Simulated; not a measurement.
An unnamed-code run. Input:

Unnamed-code input:
```yaml
crystal:
  lattice:
    - [3.262728839, 0.0, 0.0]
    - [0.0, 3.9291263212, 0.0]
    - [0.0, 0.0, 8.1407233632]
  atoms:
    - { symbol: Ti, position: [0.5, 0.0, 0.0950550363] }
    - { symbol: Ti, position: [0.0, 0.5, 0.9049449637] }
    - { symbol: N, position: [0.0, 0.0, 0.9548780674] }
    - { symbol: N, position: [0.5, 0.5, 0.0451219326] }
    - { symbol: Cl, position: [0.5, 0.5, 0.6796968271] }
    - { symbol: Cl, position: [0.0, 0.0, 0.3203031729] }
kpoints:
  mp_grid: { grid: [9, 7, 4] }
  band_path:
    path:
      - [[0.0, 0.0, 0.0], [0.5, 0.0, 0.0], [0.5, 0.5, 0.0], [0.0, 0.5, 0.0], [0.0, 0.0, 0.0], [0.0, 0.0, 0.5], [0.5, 0.0, 0.5], [0.5, 0.5, 0.5], [0.0, 0.5, 0.5], [0.0, 0.0, 0.5]]  # Γ-X-S-Y-Γ-Z-U-R-T-Z
      - [[0.5, 0.0, 0.0], [0.5, 0.0, 0.5]]  # X-U
      - [[0.0, 0.5, 0.0], [0.0, 0.5, 0.5]]  # Y-T
      - [[0.5, 0.5, 0.0], [0.5, 0.5, 0.5]]  # S-R
      - [VBM, CBM]
    npoints: 9
hamiltonian:
  xc: r2scan
  pseudopotentials: { kind: paw }
scf:
  n_extra_bands: 12
  convergence: { dr2_threshold: 0.0000000001 }
  occupations: { method: fixed }
checkpoint: { write: static.run }
output:
  forces: true
  stress: true
  eigenvalues: true
  cutoff_correction: 700 eV
  dos:
    e_range: [-15.0, 12.0]
    de: 0.05
    nscf_kmesh: { grid: [13, 11, 5] }
    projected: { site_lists: { cell: [Cl, N, Ti] } }
```

Output (shortened):

```
Pseudopotentials: kind: paw
Pseudopotential: Ti, paw, valence charge 12
Pseudopotential: N, paw, valence charge 5
Pseudopotential: Cl, paw, valence charge 7
Functional definition: r2SCAN
Crystal: 6 atoms, lattice volume = 104.361 Å³
Basis set: ecut = 500 eV, 2653 PW (Γ), exchange–correlation on 96×120×240 points (64 copies of the dense FFT grid, shifted against one another)
Bands: 36, of which v1, the nominal top of the filled ones, is band 24 counted from 1 (23 counted from 0)
Symmetry: 8 space group operations
Space group: Pmmn (ITA 59), of the structure as read, at distance tolerance 4.7e-5 Å
k-points: 60 of 252
PAW frozen core: Ti, regenerated for the run's functional
PAW frozen core: N, regenerated for the run's functional
PAW frozen core: Cl, regenerated for the run's functional
Initial wavefunctions: pseudopotential atomic-orbital guess
Eigensolver: davidson
Functional: x = r2scan, c = r2scan; τ floored in thin density (d = 2e-4 eV/Å³)
SCF iter   1: F=—  HF=-7956.301344 eV  |F-HF|=—  |Δ(HF+E_count)|=         —  Δρ=1.94e-2  dr2=4.89e-1  dr2_τ=3.34e-1  ethr=1.77e-3  ⟨swp⟩=5.0  Hψ=7971  notcnv=0  defer=528
all-band conjugate gradients solve this SCF's bands
preconditioner: auto → Resta (q_TF=auto, 2.397 Å⁻¹)
SCF iter   2: F=—  HF=-7956.360458 eV  |F-HF|=—  |Δ(HF+E_count)|=   5.91e-2  Δρ=1.11e-2  dr2=1.07e-1  dr2_τ=3.30e-2  ethr=1.02e-3  ⟨swp⟩=2.0  Hψ=3824  notcnv=0  defer=359
SCF iter   3: F=—  HF=-7956.345786 eV  |F-HF|=—  |Δ(HF+E_count)|=   1.47e-2  Δρ=3.40e-3  dr2=7.15e-3  dr2_τ=5.64e-4  ethr=2.23e-4  ⟨swp⟩=2.0  Hψ=2820  notcnv=0  defer=538
SCF iter   4: F=—  HF=-7956.346855 eV  |F-HF|=—  |Δ(HF+E_count)|=   1.07e-3  Δρ=1.06e-3  dr2=1.10e-3  dr2_τ=2.00e-4  ethr=1.49e-5  ⟨swp⟩=2.0  Hψ=2649  notcnv=0  defer=597
SCF iter   5: F=—  HF=-7956.346808 eV  |F-HF|=—  |Δ(HF+E_count)|=   4.74e-5  Δρ=1.99e-4  dr2=5.17e-5  dr2_τ=3.80e-6  ethr=2.29e-6  ⟨swp⟩=2.0  Hψ=2683  notcnv=0  defer=600
SCF iter   6: F=—  HF=-7956.346817 eV  |F-HF|=—  |Δ(HF+E_count)|=   9.01e-6  Δρ=6.86e-5  dr2=8.58e-6  dr2_τ=5.54e-7  ethr=1.08e-7  ⟨swp⟩=2.0  Hψ=2662  notcnv=0  defer=332
SCF iter   7: F=—  HF=-7956.346821 eV  |F-HF|=—  |Δ(HF+E_count)|=   3.48e-6  Δρ=2.35e-5  dr2=8.02e-7  dr2_τ=2.93e-8  ethr=1.79e-8  ⟨swp⟩=2.2  Hψ=2488  notcnv=0  defer=332
SCF iter   8: F=—  HF=-7956.346818 eV  |F-HF|=—  |Δ(HF+E_count)|=   2.09e-6  Δρ=5.78e-6  dr2=4.37e-8  dr2_τ=2.23e-9  ethr=1.67e-9  ⟨swp⟩=2.0  Hψ=2923  notcnv=0  defer=332
SCF iter  10: F=-7956.346818 eV  HF=-7956.346818 eV  |F-HF|=1.46e-11  |Δ(HF+E_count)|=  2.66e-10  Δρ=1.45e-7  dr2=2.40e-11  dr2_τ=1.50e-12  ethr=1.00e-12  ⟨swp⟩=11.3  Hψ=11769  notcnv=0
SCF 1 converged in 10 iterations: F = -7956.346818 eV  dr2 = 2.40e-11
NSCF: frozen V_eff on 64 k-points
NSCF: frozen V_eff on 64 k-points
NSCF: frozen V_eff on 22 k-points
NSCF: frozen V_eff on 10 k-points
NSCF: frozen V_eff on 7 k-points
NSCF: frozen V_eff on 7 k-points
NSCF: frozen V_eff on 7 k-points
NSCF: frozen V_eff on 7 k-points
NSCF: frozen V_eff on 122 k-points
NSCF: frozen V_eff on 126 k-points
SCF converged after 10 iterations
Free energy (F): -7956.346818 eV
Harris-Foulkes:  -7956.346818 eV  (|F-HF|=1.46e-11)
Internal energy: -7956.346818 eV  (E = F + TS)
E sigma→0 (E₀):  -7956.346818 eV
Estimated correction to a cutoff of 700 eV: -0.009867 eV
Fermi energy:    5.795325 eV
--- Per-component energies (eV) ---
  E_band       = -574.682082
  E_kinetic    = 1130.111319
  E_local      = -5432.546305  (includes V_loc(G=0)·N_el)
  E_nonlocal   = 153.776685
  E_hartree    = 2311.499166
  E_xc         = -516.335451
  E_vxc        = -708.345321  (∫ρ·V_xc dr)
  E_paw        = -3699.889292  (= ΣΔE_a)
  E_vpaw       = -383.068558  (= ΣTr[D̂ρ^β])
  E_aug_tail   = 0.000318  (compensation charges beyond the density's cutoff)
  E_vtau       = 42.391258  (kinetic-family band-sum trace: ∫τ·v_τ [+ j·A + Jᵃ·Aᵃ] dr)
  E_ewald      = -1902.124401
  E_core_change = -0.838857  (= ΣΔE_core)
  E_smearing   =  0.000000  (= −TS)
  E_closure    = 0.000000  (closes the sum)
  Σ components = -7956.346818   (vs F -7956.346818, Δ=0.00e0)
  [band-id]    e_kinetic+e_local+e_nonlocal+2·e_hartree+e_vxc+e_vpaw+e_augmentation_tail+e_vtau = -574.682271   (vs E_band -574.682082, Δ=-1.90e-4)
--- Forces (eV/Å), atoms counted from 1 ---
  atom   1  Ti     0.00000000     0.00000000     0.00007647
  atom   2  Ti     0.00000000     0.00000000    -0.00007647
  atom   3  N      0.00000000     0.00000000    -0.00028656
  atom   4  N      0.00000000     0.00000000     0.00028656
  atom   5  Cl     0.00000000     0.00000000    -0.00086078
  atom   6  Cl     0.00000000     0.00000000     0.00086078
  max |Σ_I F_I| component: 0.00e0 eV/Å
--- Stress (GPa, compression-positive) ---
        0.001957       0.000000       0.000000
        0.000000      -0.004209       0.000000
        0.000000       0.000000       0.014171
  P = ⅓ Tr σ = 0.0040 GPa (0.040 kbar)
  The stress holds the Pulay correction. Without it, at fixed plane waves, as pw.x and ABINIT print it: P = -0.0403 GPa
  The stress includes an estimate of the error left by incomplete SCF convergence (largest component 0.0000 GPa).
--- Band table (eV; the first three rows and the last of 60) ---
  k-point 0: bands = ["-53.8825", "-53.8104", "-29.1738", "-29.1426", "-29.0251", "-29.0161", "-28.8942", "-28.8732", "-10.3073", "-9.6620", "-9.1966", "-8.3522", "0.7126", "1.1767", "1.4678", "1.5722", "2.7506", "3.0334", "3.2849", "3.4409", "3.8640", "3.8836", "4.8589", "5.7953", "6.6820", "7.8179", "8.2678", "8.4371", "8.4959", "9.0769", "10.5191", "10.5670", "10.6164", "11.0784", "12.6523", "13.6142"]
  k-point 1: bands = ["-53.8825", "-53.8104", "-29.1738", "-29.1426", "-29.0251", "-29.0161", "-28.8942", "-28.8732", "-10.2798", "-9.7364", "-9.1462", "-8.3537", "0.5878", "1.1768", "1.5741", "1.6641", "2.7332", "3.0927", "3.2523", "3.4774", "3.7145", "3.9108", "4.8222", "5.7951", "6.6820", "7.8167", "8.2381", "8.4371", "8.4856", "9.1052", "10.5197", "10.6483", "10.6522", "11.0552", "12.8507", "13.5794"]
  k-point 2: bands = ["-53.8825", "-53.8104", "-29.1738", "-29.1426", "-29.0251", "-29.0161", "-28.8942", "-28.8732", "-10.2466", "-9.8077", "-9.1045", "-8.3554", "0.4953", "1.1768", "1.5761", "1.8336", "2.7165", "3.2280", "3.2568", "3.4355", "3.5056", "3.9603", "4.7821", "5.7948", "6.6821", "7.8153", "8.2101", "8.4370", "8.4770", "9.1318", "10.5331", "10.6845", "10.7182", "11.0278", "13.2052", "13.4118"]
  k-point 59: bands = ["-53.8347", "-53.8319", "-29.2587", "-29.2582", "-29.0666", "-29.0580", "-28.9095", "-28.9083", "-9.2159", "-9.2092", "-8.2194", "-8.1519", "0.1359", "0.2150", "1.4251", "1.4426", "2.2103", "2.2554", "2.3480", "2.6855", "3.2852", "3.5766", "3.6908", "3.8227", "7.8863", "7.9885", "8.1451", "8.2638", "9.0711", "9.0821", "10.0902", "10.1122", "12.1423", "12.1526", "14.2099", "14.2113"]
  band table: 36 of 36 bands, residual norms ≤ 1.0e-3 eV
```

Cost: around 2.6 core-minutes (rough) on shared cores.

The first step of the workflow began from a Materials Project structure, measured or hypothetical; the Crystallography Open Database files this formula in space group No. 59, but the cells were not matched. Its standing as an ambient phase is unchecked. The cell was relaxed with r²SCAN under the symmetry of its start; whether a distortion lowers the energy is not shown. The run is not spin-polarised. A crystal of weakly bound layers computed without a dispersion correction: the cell and the soft elastic constants depend strongly on that.

Potentials: the later of the program's two PAW sets.

The unnamed code is a plane-wave DFT program.
